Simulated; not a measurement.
One crystal and one scan (energy against volume) at two levels, PBEsol (plane waves to 420 eV, PAW, scalar-relativistic) and PBE (plane waves to 420 eV, PAW, scalar-relativistic), each from its own relaxed cell and on its own mesh. The cell shown is that of PBEsol.

TiH2 (space group I4/mmm)

```
TiH2
1.0
   -1.58689     1.58689     2.07337
    1.58689    -1.58689     2.07337
    1.58689     1.58689    -2.07337
Ti H
1 2
Cartesian
  0.00000   0.00000   0.00000
  1.58689   0.00000   1.03668
  0.00000   1.58689   1.03668
```

This relaxed cell (volume V₀) is scaled evenly in all directions, its shape held. Symmetry pins the atoms to their sites.

Energies are smeared free energies. This is one of several known forms of TiH2; the measured ambient cells at hand have space group No. 225. TiH2 is run without spin polarisation. TiH2 was relaxed with its symmetry unable to fall. With the shape held, the modulus is that of even scaling; a crystal free to change shape is softer. Percentages come from the unrounded values. Both scans cover V/V₀ from 0.840 to 1.160.

Results of PBEsol:

| Property | Result |
|---|---|
| Lattice constant a (Å) | 3.174 |
| Lattice constant c (Å) | 4.147 |
| Relaxed volume (Å³/atom) | 6.96 |
| Pressure at the smallest volume (GPa) | 37.4 |
| Energy cost of the largest compression (meV/atom) | 113 |
| Energy cost of the largest expansion (meV/atom) | 66 |
| Bulk modulus at fixed cell shape B₀ (third-order Birch-Murnaghan fit) (GPa) | 152.2 |
| Pressure for 5 % compression (fit) (GPa) | 8.6 |

Task: Estimate the PBE values.

Result: 
| quantity | PBE | PBEsol − PBE |
|---|---|---|
| Lattice constant a (Å) | 3.199 | -0.025 (-0.8 %) |
| Lattice constant c (Å) | 4.218 | -0.071 (-1.7 %) |
| Relaxed volume (Å³/atom) | 7.19 | -0.23 (-3.2 %) |
| Pressure at the smallest volume (GPa) | 34.6 | +2.8 (+7.9 %) |
| Energy cost of the largest compression (meV/atom) | 108 | +5 (+4 %) |
| Energy cost of the largest expansion (meV/atom) | 63 | +3 (+5 %) |
| Bulk modulus at fixed cell shape B₀ (third-order Birch-Murnaghan fit) (GPa) | 141.0 | +11.2 (+8.0 %) |
| Pressure for 5 % compression (fit) (GPa) | 8.0 | +0.6 (+8 %) |

PBEsol gives the higher value for: pressure at the smallest volume; energy cost of the largest compression; energy cost of the largest expansion; bulk modulus at fixed cell shape B₀; pressure for 5 % compression. PBEsol gives the lower value for: lattice constant a; lattice constant c; relaxed volume. Neither level is exact: the differences show how much the result hangs on the functional.

(Under strain, the slope of the energy per volume gives the stress and its curvature an elastic modulus.)
